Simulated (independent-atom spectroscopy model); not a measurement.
# Microprobe k-ratios of MnCo

Material: MnCo, density 8.137 g/cm³ (from a DFT-relaxed cell). Simulated microprobe data: single-scattering Monte Carlo (8000 tracks, Dirac elastic cross sections, Joy-Luo stopping), k-ratios against notional pure-element standards, absorption on the way out, no fluorescence or Coster-Kronig feeding. H to Be give no line.

Beam 20 keV at normal incidence, take-off angle 40°.

```
 line  mass share (%)  k-ratio  k / mass fraction  escaping fraction  mean depth (nm)
Mn Kα            48.2    0.481               1.00               0.97              300
Co Kα            51.8    0.490               0.95               0.93              280
```

Run: 0.56 s of CPU time on 1 thread of Intel(R) Xeon(R) Processor @ 2.60GHz (shared host), peak memory 0.87 GiB. The time includes the standards where they had not yet been cached.
